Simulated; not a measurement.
Contact silicides: how much Si do they eat?

A metal film that reacts with Si consumes substrate; on a shallow junction the depth consumed per thickness of contact matters as much as the driving force.

The yardstick is NiSi. 5 nm of metal is deposited and fully reacted. All products have no gap at this level.

**Data**

Levels of theory: volume per atom: r²SCAN, relaxed cell; metal volume, Si volume: r²SCAN, the element in its room-temperature structure; ΔH_f: r²SCAN, 0 K, against the elements in the same set-up, no fitted corrections.

The figures follow from the printed values by these rules: Si consumed = metal thickness × y × V(Si)/V(metal); product = metal thickness × (1 + y) × V/V(metal); ratio = consumed/product; volume change = product/(metal + consumed) − 1.

| crystal | Si atoms per metal atom | V (Å³/atom) | V of the metal (Å³/atom) | V of Si (Å³/atom) | ΔH_f (eV/atom) | Si consumed (nm) | product thickness (nm) | consumed per nm of product | volume change (%) |
|---|---|---|---|---|---|---|---|---|---|
| Nb3Si2 (P4/mbm, tP10) | 0.667 | 15.88 | 18.00 | 20.17 | −0.705 | 3.74 | 7.35 | 0.51 | −16 |
| NiSi (Pnma), reference | 1.000 | 11.90 | 10.52 | 20.17 | −0.477 | 9.59 | 11.31 | 0.85 | −22 |
| Nb2Si (P6₃/mmc, hP6) | 0.500 | 16.21 | 18.00 | 20.17 | −0.378 | 2.80 | 6.75 | 0.41 | −13 |
| La5Si4 (P4₁2₁2, tP36) | 0.800 | 28.24 | 37.24 | 20.17 | −0.762 | 2.17 | 6.82 | 0.32 | −5 |

Nb2Si (P6₃/mmc, hP6) is a hypothetical cell of the Ni2In type; by the ΔH_f above it is unstable against a mix of Nb and Nb3Si2, so its row shows only what such a phase would consume, not a contact to expect. Runs started from generated or typed cells of the structure named: NiSi. Whether these are the forms stable at ambient conditions was not checked: La5Si4 (P4₁2₁2, tP36). No claim is made that these are known or stable phases: Nb3Si2 (P4/mbm, tP10). Run without spin polarisation: NiSi. Spin–orbit coupling is left out unless named. No other phase of the formula is at hand at the same level beside La5Si4 (P4₁2₁2, tP36), Nb2Si (P6₃/mmc, hP6), Nb3Si2 (P4/mbm, tP10). ΔH_f counts from the lowest computed solid of each element: La (P6_3/mmc), Nb (Im-3m), Ni (Fm-3m, ferromagnetic), Si (Fd-3m).

**Worked example**

The steps for La5Si4 (P4₁2₁2, tP36):

Si consumed: 5 × 0.800 × 20.17/37.24 = 2.17 nm; product thickness: 5 × (1 + 0.800) × 28.24/37.24 = 6.82 nm; Si consumed per nm of product: 2.17/6.82 = 0.32; volume change: 100 × (6.82/(5 + 2.17) − 1) = −5 %.

For NiSi, step by step:

- Si consumed: 5 × 1.000 × 20.17/10.52 = 9.59 nm
- product thickness: 5 × (1 + 1.000) × 11.90/10.52 = 11.31 nm
- Si consumed per nm of product: 9.59/11.31 = 0.85
- volume change: 100 × (11.31/(5 + 9.59) − 1) = −22 %

**Result**

By Si consumed per nm of product (lowest first): La5Si4 (P4₁2₁2, tP36) (0.32 ± 0.010), Nb2Si (P6₃/mmc, hP6) (0.41 ± 0.013), Nb3Si2 (P4/mbm, tP10) (0.51 ± 0.016), NiSi (0.85 ± 0.027). The ± follows from allowances picked for this note (volume per atom 1 %, 3 % for the model), carried to first order and added in quadrature; ≈ joins neighbours closer than their two ± added in quadrature. 3 of the 3 others clearly beat the reference on this figure.

The trade-off between low Si consumed per nm of product and low ΔH_f leaves these rows undominated: La5Si4 (P4₁2₁2, tP36) (0.32, −0.762). The reference is off the front.

**Caveats**

Which phase forms first is kinetic; barrier heights, resistivities and agglomeration are not treated. Phases over 50 meV/atom above the lowest one at hand were not drawn (by r²SCAN where it compared them, else by the largest value; a layered or molecular lowest phase counts only with a dispersion term); other phases could lie lower still. Rows were sampled with a lean to familiar crystals, related or not, whatever their agreement with measurement; tables with many equal figures were not kept. Limits of the draw: ΔH_f under −0.03 eV/atom; for ΔH_f, runs without a dispersion term, no Mn, and elements whose lowest cell is their usual one. As a rule kept out of such tables: 4f compounds, open-shell compounds run without a Hubbard term, cells found unstable in the tests at hand, cells close to a higher symmetry, and runs set to a pressure or over 12 % in volume from the crystal's fullest run.
